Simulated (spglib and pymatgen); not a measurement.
Film: TiO2, Pbcn (No. 60), a = 4.5454 Å, b = 5.5196 Å, c = 4.9092 Å, α = β = γ = 90.00°.

Substrate: Si, Fd-3m, origin choice 1 (No. 227), a = b = c = 5.4437 Å, α = β = γ = 90.00°; face (001).

### Question
How well do low-index faces of TiO2 match Si (001)? Give a small common cell within about 3 % in length and 1 % in angle.

### Answer
This is not unique; one that fits is lattice matching after Zur and McGill, cells up to 250 Å², about 3 % in length and 1 % in angle, strain as put on the film; geometry alone, chemistry at the interface ignored.

```tsv
film face	film meshes	substrate meshes	area (Å²)	side 1 (Å)	side 2 (Å)	angle (°)	strain 1 (%)	strain 2 (%)
(100)	8	14	207.4	5.44	38.11	90.0	-1.4	-3.0
(010)	none	–	–	–	–	–	–	–
(001)	6	10	148.2	5.44	27.22	90.0	-1.4	-0.2
(110)	none	–	–	–	–	–	–	–
```

Si: Structure: Materials Project mp-149, relaxed with DFT.

Structure: Materials Project mp-1439, relaxed with DFT. Analysis: spglib and pymatgen, 0.01 Å.
